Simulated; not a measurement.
Method: DFT PBE, scalar-relativistic, plane waves, PAW. All cells share a 420 eV cutoff and Γ-centred k meshes spaced at most about 0.3 Å⁻¹ (2π included). No spin polarisation.

Energies over the elements count from the elements' standard structures at the same level, with no fitted energy shifts.

Temperature and zero-point effects are left out. Kohn–Sham gaps at this level usually fall short of measured ones. The reference form of Se is held partly by dispersion forces, which this level lacks.

The competitors are the elements and 15 reference phases of this chemical system (from databases or known types, among them CdSe, CdSe2, Mg15Cd, Mg2Cd, Mg3Cd, Mg5Cd, Mg5Se, Mg7Cd), relaxed at the same level; other known phases may be missing.

Q: Suggest a crystal containing Mg, Cd and Se that lies within 0.1 eV/atom of the hull of database phases or under it, with a gap near 0.9 eV.

A: MgCd2Se3, space group P3m1 (No. 156), at -0.837 eV/atom against the elements, with a gap of 0.91 eV on its mesh. Around Mg on its first site lie 4 Se at 2.60–2.62 Å; Mg on its second site has 4 Se at 2.61–2.62 Å; around Cd on its first site lie 4 Se at 2.67–2.69 Å; Se on its first site is surrounded by 4 Mg at 2.60–2.62 Å; 8 more sites not described.

```
CELL_PARAMETERS angstrom
4.34360 0.00000 0.00000
-2.17180 3.76167 0.00000
0.00000 0.00000 21.16200
ATOMIC_POSITIONS crystal
Mg 0.00000 0.00000 0.16912
Mg 0.66667 0.33333 0.32839
Cd 0.00000 0.00000 0.49500
Cd 0.00000 0.00000 0.83538
Cd 0.66667 0.33333 0.66513
Cd 0.66667 0.33333 0.00593
Se 0.00000 0.00000 0.29189
Se 0.00000 0.00000 0.62193
Se 0.00000 0.00000 0.96242
Se 0.66667 0.33333 0.13287
Se 0.66667 0.33333 0.45151
Se 0.66667 0.33333 0.79216
```

The lowest competing mixture:

```
phase       space group             source  share of atoms  ΔE_f (eV/atom)
 CdSe   F-43m (No. 216)  Materials Project          0.6667          -0.633
 MgSe  P6_3mc (No. 186)  Materials Project          0.3333          -1.261
```

The candidate lies level with it within the noise. The candidate matches no cell in the subsets of the Crystallography Open Database and the Materials Project at hand. Other answers may fit too; this one was computed.
